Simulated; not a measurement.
The relaxed structure here is a generated cell of WC: the first start was made by placing the elements on the sites of a structure type, and the end was not matched to a known phase here, so it may be hypothetical. Known forms of WC include space group No. 187.

One stationary structure of WC. All values below come from r2SCAN (plane waves to 500 eV, PAW, scalar-relativistic).

```cif
data_C6W6
_chemical_formula_sum 'W6 C6'
_space_group_name_H-M_alt 'P 1'
_space_group_IT_number 1
_cell_length_a 3.51126
_cell_length_b 3.51126
_cell_length_c 13.68153
_cell_angle_alpha 90.000
_cell_angle_beta 90.000
_cell_angle_gamma 120.000
loop_
_space_group_symop_operation_xyz
  'x, y, z'
loop_
_atom_site_label
_atom_site_type_symbol
_atom_site_fract_x
_atom_site_fract_y
_atom_site_fract_z
_atom_site_occupancy
W1 W 0.33333 0.66667 0.75000 1
W2 W 0.66667 0.33333 0.25000 1
W3 W 0.33333 0.66667 0.09370 1
W4 W 0.66667 0.33333 0.59370 1
W5 W 0.66667 0.33333 0.90630 1
W6 W 0.33333 0.66667 0.40630 1
C1 C 0.33333 0.66667 0.25000 1
C2 C 0.66667 0.33333 0.75000 1
C3 C 0.00000 0.00000 0.09782 1
C4 C 0.00000 0.00000 0.59782 1
C5 C 0.00000 0.00000 0.90218 1
C6 C 0.00000 0.00000 0.40218 1
```

Q: Find the space group and the Wyckoff positions (tolerance 0.01 Å).

A: Space group P6₃/mmc (No. 194); a = b = 3.511 Å, c = 13.682 Å, α = β = 90.00°, γ = 120.00°

```
atom  site  symmetry       x       y       z
----  ----  --------  ------  ------  ------
W       2d      -6m2  0.6667  0.3333  0.2500
W       4f       3m.  0.3333  0.6667  0.0937
C       2c      -6m2  0.3333  0.6667  0.2500
C       4e       3m.  0.0000  0.0000  0.0978
```

Q: Give the shortest distances between elements (the closest pairs, up to four, under 3.6 Å).

A: C–W 2.03 Å; C–C 2.68 Å; W–W 2.95 Å.

```yaml
volume_per_atom: 12.17 Å³
band_gap: zero (metallic)
Density of states at the Fermi level: about 0.23 states/eV/atom (0.05 eV Fermi–Dirac broadening, 12×12×3 k-mesh)
```

No spin polarisation in the result.

The run could not lose the symmetry of its start: the end is stationary, and may be a saddle point rather than a minimum.
